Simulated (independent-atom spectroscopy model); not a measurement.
Li₅Fe₃Sn₂O₁₀: X-ray fluorescence

Material: Li₅Fe₃Sn₂O₁₀, density 4.883 g/cm³ (from a DFT-relaxed cell). Calculated with the Sherman equation for a thick sample under monochromatic light: primary fluorescence only, ideal detector. Only a fixed set of main lines is modelled (Kα, Kβ; from Sc Lℓ, Lη, Lα, Lβ1-4,6,15, Lγ1-3; from Gd Mα and Mβ, which are rough), and Siegbahn partners within 80 eV are merged at their weighted mean. Lines under 1 keV or 0.3 % are left out.

Conditions: 15 keV photons, incidence 60°, take-off 40° from the surface.

```
energy (keV)  assignment  relative intensity  depth (μm)
       3.443    Sn Lα1,2                 7.1         3.8
       3.663      Sn Lβ1                 4.0         4.4
       3.734    Sn Lβ3,4                 3.1         4.7
       3.905   Sn Lβ2,15                 1.1         5.2
       4.132      Sn Lγ1                0.31         2.9
       4.376    Sn Lγ2,3                0.34         2.6
       6.400    Fe Kα1,2               100.0         5.7
       7.058    Fe Kβ1,3                16.8         7.2
```

The depth is the 1/e sampling depth of each line in this geometry.

No peak is listed for Li, O: its lines are not excited, lie outside the range or fall under the cut.
